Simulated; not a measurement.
PaOs₃ in the BiF3-type structure

Method: LDA, scalar-relativistic; collinear spin; PAW, 420 eV, 8×8×8 k-mesh, Gaussian smearing of 0.05 eV. The datasets are the program's generated set soft_2.

```
Pa Os
1.0
     0.00000    3.20665    3.20665
     3.20665    0.00000    3.20665
     3.20665    3.20665    0.00000
Pa Os
1 3
Direct
  0.00000 0.00000 0.00000
  0.50000 0.50000 0.50000
  0.25000 0.25000 0.25000
  0.75000 0.75000 0.75000
```

The structure was built from a prototype; whether the compound forms in it isn't claimed.

Magnetic state: non-magnetic, site spin moments none.

Path: Γ–X–U | K–Γ–L–W–X, with Γ = (0.000, 0.000, 0.000), X = (0.500, 0.000, 0.500), U = (0.625, 0.250, 0.625), K = (0.375, 0.375, 0.750), L = (0.500, 0.500, 0.500), W = (0.500, 0.250, 0.750) in reciprocal vectors of the calculation's cell.

Question: Is it a metal or an insulator, and if it has a gap, where are the band edges on this path?

Answer: A metal: bands cross the Fermi level.

Levels between -3 and 5 eV from the Fermi level at the path's named points (both spins alike):
```tsv
point	below E_F (eV)	above E_F (eV)
Γ	-2.47 -2.47 -2.47 -1.96 -1.96 -1.96	0.04 0.10 0.10 0.54 0.54 1.23 1.23 1.23 1.58 1.58 1.58 4.35 4.35 4.35
X	-2.70 -2.70 -1.78 -0.66 -0.66 -0.34	0.23 0.42 0.95 1.04 1.04 2.28 2.56 2.56 2.62 2.74 2.76 3.59 3.59
U and K	-2.75 -2.32 -2.00 -1.27 -0.67 -0.43 -0.28	0.22 0.83 1.09 1.55 2.08 2.41 2.44 2.44 2.62 3.11 3.52 4.22
L	-2.91 -2.91 -0.42 -0.42	0.33 0.36 0.36 1.63 1.69 2.30 2.30 2.66 2.66 2.99 2.99 3.52
W	-2.82 -2.58 -2.58 -2.17 -2.06 -0.12 -0.12 -0.12 -0.09	0.50 1.22 1.22 1.95 2.49 2.49 2.93 2.93 3.07 3.50
```

With 61 valence electrons in the calculation's cell and no magnetic order, the bands, two electrons each, can't all be full or empty: band theory demands a metal. (Only strong correlation, outside this picture, could make a Mott insulator of it.)

Scalar-relativistic only: spin–orbit splittings of the heavy atoms' levels are missing. The starting moments died out; a magnetic state reached from other starts isn't excluded. A displaced or strained copy of the relaxed cell lay 1.2 meV/atom lower, so the structure isn't a true minimum at this level, unless the mesh, which matters in a metal, makes it so.

Of two timed runs behind this (inputs of 4 atoms), the shorter needed 21 s of wall time and the longer 26 s, on 4 threads (processor not recorded). Among them: LDA single point, 26 s. The program was a development build.
